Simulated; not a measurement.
The relaxed structure here is a generated cell of InP: the first start was made by placing the elements on the sites of a structure type, and the end was not matched to a known phase here, so it may be hypothetical. Known forms of InP include space group No. 216.

One stationary structure of InP. Space group P4/mmm (No. 123). All values below come from PBE (plane waves to 420 eV, PAW, scalar-relativistic).

```xyz
2
Lattice="3.9017 0.0000 0.0000 0.0000 3.9017 0.0000 0.0000 0.0000 2.8633" Properties=species:S:1:pos:R:3 pbc="T T T"
In     0.0000     0.0000     0.0000
P      1.9509     1.9509     0.0000
```

```yaml
volume_per_atom: 21.79 Å³
band_gap: zero (metallic)
Density of states at the Fermi level: about 0.35 states/eV/atom (0.05 eV Fermi–Dirac broadening, 12×12×16 k-mesh)
shortest_distances: In–P 2.76 Å; In–In 2.86 Å; P–P 2.86 Å
k-mesh: 12×12×16
```

Band energies at high-symmetry points (eV from the Fermi level; labels of this space group; no spin-orbit coupling), from −5 eV up to 3.3 eV:

| point | energies |
|---|---|
| Γ | -3.38 -2.47 -2.47 |
| X | -0.80 1.60 2.16 2.29 |
| M | – |
| Z | -0.54 -0.54 1.16 1.18 |
| R | -4.19 -3.73 -1.57 0.84 |
| A | -3.40 -2.74 -2.74 -0.80 -0.23 |

No spin polarisation in the result.

The run could not lose the symmetry of its start, so the end can be a saddle point.

It was reached from a disturbed copy of a Pm-3m (No. 221) cell (CsCl type), against which it lies -0.12 eV/atom.
